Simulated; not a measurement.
Formation energies at 0 K from DFT-r²SCAN with PAW potentials, against the elements in the same set-up, with no fitted corrections:

```csv
phase,ΔH_f (eV/atom)
"Ti2C, Fd-3m (Ti on 32e, C on 16d)",-0.747
"SiC, 6H polytype",-0.300
"Ti5Si3, P6_3/mcm (Ti on 4d, Ti on 6g, Si on 6g)",-0.803
"TiSi, Pnma (Ti on 4c, Si on 4c)",-0.796
"TiSi2, Cmcm (Si on 4c, Si on 4c, Ti on 4c)",-0.547
"TiC, rock salt",-0.979
"Ti3SiC2, P6_3/mmc (Ti on 4f, Ti on 2a, Si on 2b, C on 4f)",-0.927
```

Q: Is Ti3SiC2, P6_3/mmc (Ti on 4f, Ti on 2a, Si on 2b, C on 4f) stable against these phases and the elements?

A: The lowest competing mixture is 0.67 TiC + 0.33 TiSi (fractions of atoms) at -0.918 eV/atom, so it lies 10 meV/atom below it and is stable within this set. The full set behind this holds at least three quarters of the ordered compounds of these elements in the selection from the Crystallography Open Database that was checked; others could change the result.

Not the usual ambient phase: TiSi2, Cmcm (the C49 type; the usual one is C54). Standing as an ambient phase not checked: Ti2C, Fd-3m (Ti on 32e, C on 16d); Ti5Si3, P6_3/mcm (Ti on 4d, Ti on 6g, Si on 6g); TiSi, Pnma (Ti on 4c, Si on 4c). All cells were relaxed under the symmetry of their starts (and spin orders); stability against distortions was not tested throughout. Rows with no word on spin ran without spin polarisation.

Potentials: the later of the program's two PAW sets.

Formation energies count from the lowest solids of the elements computed at the same level, not from gases.
